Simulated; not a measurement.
## From formation energies to a reaction energy: CaBi3

Method: DFT PBE, scalar-relativistic, plane waves, PAW. All cells share a 420 eV cutoff and Γ-centred k meshes spaced at most about 0.3 Å⁻¹ (about 0.25 or finer for metals, 2π included). No spin polarisation.

The zero of energy is the elements' standard structures at the same level; no fitted shifts are applied.

All energies are static (0 K, no zero-point motion). These runs have no spin–orbit coupling, which can matter for Bi.

A trial structure of CaBi3 (reached from: 4-, 6-connected net of one element, guests in its cages; relaxed: space group Fmmm (No. 69), a = 6.606 Å, b = 6.771 Å, c = 11.834 Å) has a formation energy of -0.356 eV/atom. At its composition the lowest mixture among the elements and 5 reference phases computed alike (others may be missing) consists of these:

```json
{"phase": "Bi (solid)", "source": "element", "ΔE_f (eV/atom)": "0.000"}
{"phase": "CaBi2 (Cmcm)", "source": "Materials Project", "ΔE_f (eV/atom)": "-0.546"}
```

Q: Write the balanced decomposition and find its energy per atom, per formula unit and per mole of formula units.

A: Balancing Ca and Bi gives CaBi3 → Bi + CaBi2. The left side holds 4 atoms, and the products take 1/4 (Bi) and 3/4 (CaBi2) of them. The mixture therefore lies at 1/4 × (0.000) + 3/4 × (-0.546) = -0.410 eV/atom. The reaction energy is -0.410 − (-0.356) = -0.054 eV/atom. Times 4 atoms that is -0.216 eV per CaBi3, and times 96.485 it is -21 kJ per mole of CaBi3. Decomposition is downhill, so the trial structure is unstable against this mixture.
